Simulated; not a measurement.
InP:
```xyz
2
Lattice="0.0000 2.9393 2.9393 2.9393 0.0000 2.9393 2.9393 2.9393 0.0000" Properties=species:S:1:pos:R:3 pbc="T T T"
In     0.0000     0.0000     0.0000
P      4.4090     4.4090     4.4090
```

This is the PBEsol-relaxed structure.

Task: All from plane-wave PAW PBEsol, unless another level is named. Estimate the magnitude of the largest static electronic χ(2) component.

Result: 260 pm/V.

Task: Predict the electronic dielectric constant ε∞ (DFPT).

Result: 11.6.

Space group F-43m (zinc blende). Symmetry was held in the PBEsol relaxation. Scalar-relativistic: spin–orbit coupling is off unless named, which matters more the heavier the elements.

Potentials: the earlier of the program's two PAW sets. The files were generated under PBE; for other functionals the program regenerates the frozen cores, and for LDA and PBEsol the local potential too.
